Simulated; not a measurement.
Input file for the program:

Input:
```yaml
crystal:
  lattice:
    - [0.0, 4.2918571526, 4.2918571526]
    - [4.2918571526, 0.0, 4.2918571526]
    - [4.2918571526, 4.2918571526, 0.0]
  atoms:
    - { symbol: Mg, position: [0.625, 0.625, 0.625] }
    - { symbol: Mg, position: [0.125, 0.625, 0.625] }
    - { symbol: Mg, position: [0.625, 0.125, 0.625] }
    - { symbol: Mg, position: [0.625, 0.625, 0.125] }
    - { symbol: Sn, position: [0.25, 0.25, 0.25] }
    - { symbol: Sn, position: [0.0, 0.0, 0.0] }
    - { symbol: O, position: [0.8672504988, 0.8672504988, 0.8672504988] }
    - { symbol: O, position: [0.3982485036, 0.8672504988, 0.8672504988] }
    - { symbol: O, position: [0.8672504988, 0.3982485036, 0.8672504988] }
    - { symbol: O, position: [0.8672504988, 0.8672504988, 0.3982485036] }
    - { symbol: O, position: [0.3827495012, 0.3827495012, 0.3827495012] }
    - { symbol: O, position: [0.8517514964, 0.3827495012, 0.3827495012] }
    - { symbol: O, position: [0.3827495012, 0.8517514964, 0.3827495012] }
    - { symbol: O, position: [0.3827495012, 0.3827495012, 0.8517514964] }
kpoints:
  mp_grid: { grid: [4, 4, 4] }
hamiltonian:
  xc: hse06
  pseudopotentials: { paw: { folder: ./paw }, kind: paw }
scf:
  n_extra_bands: 14
  occupations: { method: fixed }
output:
  eigenvalues: true
  eigenstates:
    e_range: [-9.0, 11.0]
    kpoints:
      - [-0.041667, 0.0, 0.041667]  # VBM
      - [0.0, 0.0, 0.0]  # CBM
      - [0.0, 0.0, 0.0]  # GAMMA
      - [0.5, 0.0, 0.5]  # X
      - [0.5, 0.5, 0.5]  # L
      - [0.5, 0.25, 0.75]  # W
      - [0.375, 0.375, 0.75]  # K
      - [0.625, 0.25, 0.625]  # U
```

Output (shortened):

```
Pseudopotential: Mg, paw, valence charge 10
Pseudopotential: Sn, paw, valence charge 14
Pseudopotential: O, paw, valence charge 6
Functional definition: HSE06
davidson cushion auto → on  (no smearing: the cushion is to keep the highest requested band from converging to the state above it …
Crystal: 14 atoms, lattice volume = 158.112 Å³
Basis set: ecut = 420 eV, 3119 PW (Γ)
Bands: 72, of which v1, the nominal top of the filled ones, is band 58 counted from 1 (57 counted from 0)
Symmetry: 48 space group operations
Space group: Fd-3m (ITA 227), of the structure as read, at distance tolerance 5.4e-5 Å
k-points: 8 of 64
SCF iter   1: F=—  HF=-24296.962717 eV  |F-HF|=—  |Δ(HF+E_count)|=         —  Δρ=7.77e-2  dr2=1.07e1  ethr=1.00e-1  ⟨swp⟩=5.8  Hψ=1771  notcnv=0
preconditioner: auto → none
SCF iter   2: F=—  HF=-24294.838532 eV  |F-HF|=—  |Δ(HF+E_count)|=    2.12e0  Δρ=4.55e-2  dr2=2.11e0  ethr=9.21e-3  ⟨swp⟩=4.8  Hψ=1572  notcnv=0  defer=1
SCF iter   3: F=—  HF=-24294.593090 eV  |F-HF|=—  |Δ(HF+E_count)|=   2.45e-1  Δρ=1.74e-2  dr2=4.35e-1  ethr=1.82e-3  ⟨swp⟩=4.5  Hψ=1545  notcnv=0  defer=5
SCF iter   4: F=—  HF=-24294.632544 eV  |F-HF|=—  |Δ(HF+E_count)|=   3.95e-2  Δρ=8.41e-3  dr2=8.38e-2  ethr=3.75e-4  ⟨swp⟩=4.0  Hψ=1292  notcnv=0  defer=1
iter 5 solved again at ethr=3.20e-6 eV; its pass at ethr=7.23e-5 eV (dr2=3.72e-3 eV) is discarded
SCF iter   5: F=—  HF=-24294.643865 eV  |F-HF|=—  |Δ(HF+E_count)|=   1.13e-2  Δρ=2.01e-3  dr2=3.72e-3  ethr=3.20e-6  ⟨swp⟩=3.6  Hψ=3036  notcnv=0  defer=1
SCF iter   6: F=-24294.646513 eV  HF=-24294.646341 eV  |F-HF|=1.72e-4  |Δ(HF+E_count)|=   2.48e-3  Δρ=3.99e-4  dr2=1.06e-4  ethr=3.20e-6  ⟨swp⟩=3.0  Hψ=1445  notcnv=0
SCF 1 stopped early in 6 iterations: F = -24294.646513 eV  dr2 = 1.06e-4
Crystal: 14 atoms, lattice volume = 158.112 Å³
Exchange kernel: α = 0.2500, screened, ω = 0.2079 Å⁻¹, Wigner–Seitz truncation, v(0) = 1046.6806 eV·Å³, q-mesh 4×4×4, nearest image of the exchange supercell L …
Frozen-core exchange: fock
SCF iter   1: F=—  HF=-24302.802271 eV  |F-HF|=—  |Δ(HF+E_count)|=         —  Δρ=8.78e-3  dr2=1.17e-1  ethr=9.11e-7  ⟨swp⟩=7.9  Hψ=2944  notcnv=0
preconditioner: auto → none
SCF iter   2: F=—  HF=-24302.765085 eV  |F-HF|=—  |Δ(HF+E_count)|=   3.72e-2  Δρ=2.63e-3  dr2=9.40e-3  ethr=9.11e-7  ⟨swp⟩=5.0  Hψ=2243  notcnv=0
SCF iter   3: F=—  HF=-24302.799796 eV  |F-HF|=—  |Δ(HF+E_count)|=   3.47e-2  Δρ=8.98e-4  dr2=1.08e-3  ethr=9.11e-7  ⟨swp⟩=4.1  Hψ=2311  notcnv=0
SCF iter   4: F=-24302.799503 eV  HF=-24302.799507 eV  |F-HF|=4.06e-6  |Δ(HF+E_count)|=   2.88e-4  Δρ=8.70e-5  dr2=3.60e-5  ethr=7.79e-7  ⟨swp⟩=3.0  Hψ=1331  notcnv=0
SCF 2 stopped early in 4 iterations: F = -24302.799503 eV  dr2 = 3.60e-5
hybrid outer 1: dexx = +3.995e-2 eV, tail = 2.73e-4 eV
Crystal: 14 atoms, lattice volume = 158.112 Å³
Exchange kernel: α = 0.2500, screened, ω = 0.2079 Å⁻¹, Wigner–Seitz truncation, v(0) = 1046.6806 eV·Å³, q-mesh 4×4×4, nearest image of the exchange supercell L …
Frozen-core exchange: fock
SCF iter   1: F=—  HF=-24302.799243 eV  |F-HF|=—  |Δ(HF+E_count)|=         —  Δρ=8.87e-5  dr2=7.75e-6  ethr=1.18e-6  ⟨swp⟩=3.1  Hψ=1332  notcnv=0
preconditioner: auto → none
iter 2 solved again at ethr=3.16e-10 eV; its pass at ethr=5.25e-9 eV (dr2=3.66e-7 eV) is discarded
SCF iter   2: F=—  HF=-24302.799245 eV  |F-HF|=—  |Δ(HF+E_count)|=   2.05e-6  Δρ=2.44e-5  dr2=8.22e-7  ethr=3.16e-10  ⟨swp⟩=2.1  Hψ=3464  notcnv=0
SCF iter   3: F=—  HF=-24302.799249 eV  |F-HF|=—  |Δ(HF+E_count)|=   4.13e-6  Δρ=1.73e-5  dr2=3.45e-7  ethr=3.16e-10  ⟨swp⟩=5.4  Hψ=1883  notcnv=0
SCF iter   4: F=-24302.799249 eV  HF=-24302.799249 eV  |F-HF|=1.10e-8  |Δ(HF+E_count)|=   8.54e-8  Δρ=3.19e-6  dr2=2.16e-8  ethr=2.86e-10  ⟨swp⟩=3.0  Hψ=1485  notcnv=0
SCF 3 converged in 4 iterations: F = -24302.799249 eV  dr2 = 2.16e-8
hybrid outer 2: dexx = +4.884e-6 eV, tail = 1.19e-7 eV, Δε = 4.42e-3 eV (about 1.44e-4 eV left of the loop's levels)
the search or the solves at the SCF's close seem to have found levels that the self-consistency loop had missed (the run counts 1) …
NSCF: frozen V_eff on 8 k-points
hybrid SCF converged: 2 outer / 8 inner (+6 warm-up), last move |dexx| = 4.88e-6 eV, tail = 1.19e-7 eV
Stability not checked (fock_operator)
Free energy (F): -24302.799250 eV
Frozen-core exchange: fock
Harris-Foulkes:  -24302.799250 eV  (|F-HF|=1.10e-8)
Internal energy: -24302.799250 eV  (E = F + TS)
E sigma→0 (E₀):  -24302.799250 eV
Fermi energy:    6.256237 eV
--- Per-component energies (eV) ---
  E_band       = -1680.332242
  E_kinetic    = 1993.276604
  E_local      = -10463.881975  (includes V_loc(G=0)·N_el)
  E_nonlocal   = 1470.723023
  E_hartree    = 3916.127950
  E_xc         = -753.396885
  E_vxc        = -828.638171  (∫ρ·V_xc dr)
  E_exx        = -437.155887  (= α·E_x^exact, valence–valence)
  E_paw        = -11007.135894  (= ΣΔE_a)
  E_vpaw       = -809.761521  (= ΣTr[D̂ρ^β])
  E_aug_tail   = 0.006699  (compensation charges beyond the density's cutoff)
  E_ewald      = -9021.527834
  E_core_change = 0.164950  (= ΣΔE_core)
  E_smearing   =  0.000000  (= −TS)
  E_closure    =  0.000000  (closes the sum)
  Σ components = -24302.799250   (vs F -24302.799250, Δ=0.00e0)
  [band-id]    e_kinetic+e_local+e_nonlocal+2·e_hartree+e_vxc+2·e_exx+e_vpaw+e_augmentation_tail = -1680.331216   (vs E_band -1680.332242, Δ=1.03e-3)
--- Band table (eV; the first three rows and the last of 8) ---
  k-point 0: bands = ["-69.8820", "-69.8773", "-69.8773", "-69.8773", "-34.8582", "-34.8141", "-34.8141", "-34.8141", "-34.7857", "-34.7857", "-34.7778", "-34.7778", "-34.7778", "-34.7673", "-34.7673", "-34.7673", "-15.2864", "-15.2864", "-15.2864", …
  k-point 1: bands = ["-69.8815", "-69.8778", "-69.8773", "-69.8773", "-34.8526", "-34.8149", "-34.8120", "-34.8120", "-34.7848", "-34.7848", "-34.7827", "-34.7783", "-34.7783", "-34.7698", "-34.7698", "-34.7673", "-15.3067", "-15.2849", "-15.2849", …
  k-point 2: bands = ["-69.8809", "-69.8785", "-69.8773", "-69.8773", "-34.8456", "-34.8166", "-34.8097", "-34.8097", "-34.7882", "-34.7824", "-34.7824", "-34.7802", "-34.7802", "-34.7726", "-34.7726", "-34.7673", "-15.3245", "-15.2831", "-15.2831", …
  k-point 7: bands = ["-69.8797", "-69.8797", "-69.8773", "-69.8773", "-34.8319", "-34.8319", "-34.8054", "-34.8054", "-34.7875", "-34.7875", "-34.7814", "-34.7814", "-34.7755", "-34.7755", "-34.7720", "-34.7720", "-15.3146", "-15.3146", "-15.2775", …
```

Cost: roughly 12 core-minutes on shared cores.

The points marked VBM and CBM come from a semilocal run.

The cell is a constructed one: a structure type filled with these elements; the Crystallography Open Database copy checked does not list it. Its standing as an ambient phase is unchecked. The PBEsol relaxation kept the symmetry of its start; its stability against distortions is not shown here. Spin–orbit coupling is left out wherever it is not named.

Potentials: the earlier of the program's two PAW sets. The files were generated under PBE; for other functionals the program regenerates the frozen cores, and for LDA and PBEsol the local potential too.

The program is a plane-wave DFT code.
